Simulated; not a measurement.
SrAg₅ in space group P6/mmm (No. 191; Sr on 1a, Ag on 2c, Ag on 3g), a = 5.7542 Å, b = 5.7542 Å, c = 4.6695 Å, α = 90.00°, β = 90.00°, γ = 120.00°.

Relaxed with PBE.

### Question
Which orbitals make up the states near the Fermi level in plane-wave PAW PBE?

### Answer
Within 0.5 eV of the Fermi level: Ag 5s 45 %, Ag 4d 10 %, Sr 5s 9 %, outside the projected shells 36 %. Projections are on Löwdin-orthogonalised atomic valence shells; empty p or d shells of many metals are not among them.

### Question
Tabulate the density of states.

### Answer
States/eV per cell of 6 atoms, in 0.25 eV bins, energy from the Fermi level.

```csv
E (eV),total,Ag 4d,Ag 5s,Sr 5s
-7.20,0.00,0.00,0.00,0.00
-6.95,0.33,0.12,0.18,0.02
-6.70,0.76,0.34,0.37,0.03
-6.45,1.34,0.72,0.57,0.03
-6.20,3.49,2.50,0.94,0.01
-5.95,6.77,5.52,1.16,0.05
-5.70,9.86,8.57,1.15,0.09
-5.45,21.35,20.07,1.04,0.11
-5.20,21.36,20.21,0.84,0.18
-4.95,15.95,14.87,0.75,0.21
-4.70,19.13,17.81,0.90,0.21
-4.45,18.47,17.00,1.06,0.20
-4.20,17.87,16.93,0.73,0.07
-3.95,27.14,26.15,0.77,0.10
-3.70,22.78,21.56,1.03,0.03
-3.45,10.26,9.46,0.67,0.04
-3.20,9.05,8.13,0.79,0.05
-2.95,5.00,4.18,0.72,0.05
-2.70,1.24,0.47,0.67,0.05
-2.45,1.39,0.43,0.82,0.07
-2.20,1.36,0.36,0.82,0.09
-1.95,1.08,0.25,0.66,0.10
-1.70,1.42,0.30,0.86,0.14
-1.45,1.39,0.25,0.80,0.19
-1.20,1.67,0.29,0.90,0.28
-0.95,1.48,0.23,0.79,0.24
-0.70,1.60,0.22,0.83,0.25
-0.45,1.77,0.22,0.91,0.25
-0.20,1.98,0.23,0.99,0.22
0.05,2.35,0.25,1.14,0.16
0.30,2.73,0.22,1.07,0.17
0.55,2.50,0.17,0.83,0.19
0.80,2.81,0.15,0.74,0.23
1.05,3.61,0.14,0.58,0.21
1.30,2.86,0.11,0.40,0.13
1.55,2.54,0.09,0.31,0.06
1.80,2.19,0.07,0.27,0.05
2.05,2.29,0.07,0.26,0.06
2.30,2.41,0.06,0.19,0.05
2.55,2.02,0.05,0.13,0.03
2.80,1.58,0.03,0.06,0.03
3.05,1.98,0.04,0.10,0.11
3.30,3.15,0.06,0.18,0.21
3.55,2.04,0.03,0.12,0.12
3.80,2.44,0.04,0.23,0.12
4.05,3.91,0.06,0.43,0.21
4.30,4.44,0.07,0.57,0.17
4.55,3.85,0.06,0.69,0.17
4.80,4.20,0.07,0.97,0.17
```

The first step of the workflow began from a Materials Project structure, measured or hypothetical; the Crystallography Open Database files this formula in space group No. 191, but the cells were not matched. Whether it is the stable phase at ambient conditions was not checked. The cell was relaxed with PBE under the symmetry of its start; whether a distortion lowers the energy is not shown. The run is not spin-polarised. Axis ratios of metals converge slowly with the k-mesh, so a and c are less sure than the volume. Spin–orbit coupling is left out wherever it is not named.

Potentials: the later of the program's two PAW sets.
